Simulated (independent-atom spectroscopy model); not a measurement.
**Cs₂KYI₆: X-ray fluorescence**

Material: Cs₂KYI₆, density 3.641 g/cm³ (from a DFT-relaxed cell). Calculated with the Sherman equation for a thick sample under monochromatic light: primary fluorescence only, ideal detector. Only a fixed set of main lines is modelled (Kα, Kβ; from Sc Lℓ, Lη, Lα, Lβ1-4,6,15, Lγ1-3; from Gd Mα and Mβ, which are rough), and Siegbahn partners within 80 eV are merged at their weighted mean. Lines under 1 keV or 0.3 % are left out.

Conditions: 22.163 keV photons, incidence 60°, take-off 40° from the surface.

| energy (keV) | assignment | relative intensity | depth (μm) |
| --- | --- | --- | --- |
| 3.936 | I Lα1,2 | 2.4 | 3.9 |
| 4.221 | I Lβ1 | 1.7 | 4.6 |
| 4.285 | Cs Lα1,2 | 1.3 | 4.8 |
| 4.292 | I Lβ3,4 | 1.4 | 4.8 |
| 4.508 | I Lβ2,15 | 0.46 | 5.4 |
| 4.620 | Cs Lβ1 | 0.46 | 2.8 |
| 4.690 | Cs Lβ3,4 | 0.34 | 2.9 |
| 14.933 | Y Kα1,2 | 100.0 | 25 |
| 16.734 | Y Kβ1,3 | 20.2 | 32 |
| 17.013 | Y Kβ2 | 2.8 | 33 |

The depth is the 1/e sampling depth of each line in this geometry.

No peak is listed for K: its lines are not excited, lie outside the range or fall under the cut.
